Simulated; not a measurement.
AlAs:
```cif
data_Al4As4
_chemical_formula_sum 'Al4 As4'
_space_group_name_H-M_alt 'F-43m'
_space_group_IT_number 216
_space_group_name_Hall 'F -4 2 3'
_cell_length_a 5.67642
_cell_length_b 5.67642
_cell_length_c 5.67642
_cell_angle_alpha 90.000
_cell_angle_beta 90.000
_cell_angle_gamma 90.000
loop_
_atom_site_label
_atom_site_type_symbol
_atom_site_symmetry_multiplicity
_atom_site_Wyckoff_symbol
_atom_site_fract_x
_atom_site_fract_y
_atom_site_fract_z
_atom_site_occupancy
Al1 Al 4 a 0.00000 0.00000 0.00000 1
As1 As 4 d 0.75000 0.75000 0.75000 1
```
(The calculation used a cell of 2 atoms; values per cell refer to that cell.)

Relaxed with r²SCAN.

Problem. Which orbitals make up the states near the band edges in r²SCAN in a plane-wave PAW code?

Solution. Top 1 eV of the valence band: As 4p 80 %, Al 3p 18 %. Bottom 1 eV of the conduction band: Al 3p 55 %, As 4s 15 %, Al 3s 9 %, As 4p 8 %, outside the projected shells 13 %. Projections are on Löwdin-orthogonalised atomic valence shells; empty p or d shells of many metals are not among them.

Problem. Tabulate the density of states.

Solution. States/eV per cell of 2 atoms, in 0.25 eV bins, energy from the valence-band maximum.

| E (eV) | total | As 4p | Al 3p | Al 3s |
|---|---|---|---|---|
| -7.85 | 0.00 | 0.00 | 0.00 | 0.00 |
| -7.60 | 0.00 | 0.00 | 0.00 | 0.00 |
| -7.35 | 0.00 | 0.00 | 0.00 | 0.00 |
| -7.10 | 0.00 | 0.00 | 0.00 | 0.00 |
| -6.85 | 0.00 | 0.00 | 0.00 | 0.00 |
| -6.60 | 0.00 | 0.00 | 0.00 | 0.00 |
| -6.35 | 0.00 | 0.00 | 0.00 | 0.00 |
| -6.10 | 0.00 | 0.00 | 0.00 | 0.00 |
| -5.85 | 0.00 | 0.00 | 0.00 | 0.00 |
| -5.60 | 0.16 | 0.09 | 0.03 | 0.04 |
| -5.35 | 1.33 | 0.75 | 0.13 | 0.42 |
| -5.10 | 2.66 | 1.48 | 0.19 | 0.91 |
| -4.85 | 0.94 | 0.53 | 0.09 | 0.26 |
| -4.60 | 0.62 | 0.35 | 0.06 | 0.16 |
| -4.35 | 0.44 | 0.25 | 0.04 | 0.10 |
| -4.10 | 0.36 | 0.21 | 0.04 | 0.08 |
| -3.85 | 0.28 | 0.16 | 0.03 | 0.06 |
| -3.60 | 0.27 | 0.16 | 0.03 | 0.05 |
| -3.35 | 1.07 | 0.66 | 0.32 | 0.05 |
| -3.10 | 1.13 | 0.71 | 0.33 | 0.06 |
| -2.85 | 1.07 | 0.67 | 0.30 | 0.07 |
| -2.60 | 1.16 | 0.73 | 0.33 | 0.06 |
| -2.35 | 1.44 | 0.92 | 0.43 | 0.06 |
| -2.10 | 1.77 | 1.16 | 0.52 | 0.05 |
| -1.85 | 1.69 | 1.15 | 0.47 | 0.05 |
| -1.60 | 1.62 | 1.13 | 0.43 | 0.04 |
| -1.35 | 1.60 | 1.15 | 0.39 | 0.03 |
| -1.10 | 1.58 | 1.18 | 0.35 | 0.02 |
| -0.85 | 1.33 | 1.03 | 0.27 | 0.01 |
| -0.60 | 0.79 | 0.63 | 0.13 | 0.01 |
| -0.35 | 0.51 | 0.43 | 0.07 | 0.00 |
| -0.10 | 0.17 | 0.15 | 0.02 | 0.00 |
| 0.15 | 0.00 | 0.00 | 0.00 | 0.00 |
| 0.40 | 0.00 | 0.00 | 0.00 | 0.00 |
| 0.65 | 0.00 | 0.00 | 0.00 | 0.00 |
| 0.90 | 0.00 | 0.00 | 0.00 | 0.00 |
| 1.15 | 0.00 | 0.00 | 0.00 | 0.00 |
| 1.40 | 0.00 | 0.00 | 0.00 | 0.00 |
| 1.65 | 0.00 | 0.00 | 0.00 | 0.00 |
| 1.90 | 0.03 | 0.00 | 0.02 | 0.00 |
| 2.15 | 0.15 | 0.01 | 0.09 | 0.01 |
| 2.40 | 0.26 | 0.02 | 0.15 | 0.02 |
| 2.65 | 0.39 | 0.04 | 0.20 | 0.04 |
| 2.90 | 0.68 | 0.09 | 0.29 | 0.13 |
| 3.15 | 1.06 | 0.15 | 0.40 | 0.24 |
| 3.40 | 1.58 | 0.24 | 0.58 | 0.37 |
| 3.65 | 1.97 | 0.33 | 0.71 | 0.47 |
| 3.90 | 1.51 | 0.30 | 0.51 | 0.35 |
| 4.15 | 1.17 | 0.28 | 0.37 | 0.24 |
| 4.40 | 0.67 | 0.14 | 0.19 | 0.14 |
| 4.65 | 0.74 | 0.14 | 0.26 | 0.15 |
| 4.90 | 1.86 | 0.30 | 0.93 | 0.18 |
| 5.15 | 2.11 | 0.35 | 1.06 | 0.19 |
| 5.40 | 1.40 | 0.24 | 0.69 | 0.12 |
| 5.65 | 1.27 | 0.23 | 0.63 | 0.10 |
| 5.90 | 1.36 | 0.24 | 0.68 | 0.08 |
| 6.15 | 1.61 | 0.29 | 0.70 | 0.11 |
| 6.40 | 1.22 | 0.23 | 0.51 | 0.09 |
| 6.65 | 1.26 | 0.24 | 0.52 | 0.10 |

The r²SCAN relaxation kept the symmetry of its start. Spin–orbit coupling is left out wherever it is not named.

Potentials: the earlier of the program's two PAW sets. The files were generated under PBE; for other functionals the program regenerates the frozen cores, and for LDA and PBEsol the local potential too.
